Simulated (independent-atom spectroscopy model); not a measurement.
Calculated for a thin film: kinematic factor at the mean atomic weight, Rutherford cross section in the laboratory frame with L'Ecuyer screening, area = atoms × cross section. Energy loss, isotope splitting and nuclear resonances are left out, resolution is ideal, and atoms about as light as the ion give no peak. Conditions: 0.3 MeV ¹H ions, scattering angle 170°.

Q: Which composition gives this spectrum?

```csv
energy (keV),relative intensity
167.9,1.4
233.6,42.3
276.0,100.0
279.3,83.6
```

In this model the signal per atom, relative to the largest, is 0.0129 for the peak at 167.9, 0.0950 for the peak at 233.6, 0.718 for the peak at 276.0, 1.00 for the peak at 279.3.

A. Li₂Ti₃FeO₈
B. Li₂TiFeO₄
C. Li₆TiFe₅O₁₂
D. Li₄Ti₅Fe₃O₁₆

A: D. Assignments: 167.9 Li, 233.6 O, 276.0 Ti, 279.3 Fe. Intensity over signal per atom gives Li 1.4/0.0129 ≈ 110, O 42.3/0.0950 ≈ 450, Ti 100.0/0.718 ≈ 140, Fe 83.6/1.00 ≈ 84, in the ratio 4 : 16 : 5 : 3.
